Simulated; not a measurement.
SbIrS in space group P2_13 (No. 198; Sb on 4a, Ir on 4a, S on 4a) at seven volumes, PBEsol in a plane-wave PAW code, atoms relaxed in a fixed cubic cell at each. One row is withheld.

| V (Å³/atom) | P (GPa) | gap on the k-mesh (eV) |
|---|---|---|
| 16.574 | 19.19 | 1.03 |
| 17.120 | 11.61 | 1.12 |
| 17.667 | 5.29 | 1.21 |
| 18.213 | 0.00 | 1.30 |
| 18.760 | -4.41 | 1.37 |
| 19.306 | ? | ? |
| 19.852 | -11.14 | 1.22 |

Q: Fit the shown pressures and predict the withheld one.

A: P = (3/2)B₀(x^(7/2) − x^(5/2))[1 + (3/4)(B′ − 4)(x − 1)] with x = (V₀/V)^(2/3). Least squares on the six rows gives V₀ = 18.214 Å³/atom, B₀ = 160 GPa, B′ = 5.02. At V = 19.306, x = 0.9619 and P = -8.05 GPa. The run itself gave -8.09 GPa.

Q: Do the same for the gap.

A: A parabola in y = ln(V/V₀) gives E_g = 1.30 + (1.1)y + (-21)y² eV; at y = 0.0582 that is 1.29 eV. The run gave 1.30 eV, but the close match is partly luck. The gap climbs almost linearly up to 18.760 Å³/atom and then falls, which suggests that a different band edge takes over. A parabola smooths over such a kink and runs clearly below the 1.37 eV of that row.

The workflow started from a Materials Project entry (that database holds measured and hypothetical structures alike); the Crystallography Open Database copy checked does not list it. COD files the formula under space group No. 29, so this cell is another polymorph or a model. Whether it is the stable phase at ambient conditions was not checked. The PBEsol relaxation kept the symmetry of its start; its stability against distortions is not shown here. No spin polarisation was allowed. Spin–orbit coupling is left out wherever it is not named.

Potentials: the later of the program's two PAW sets.
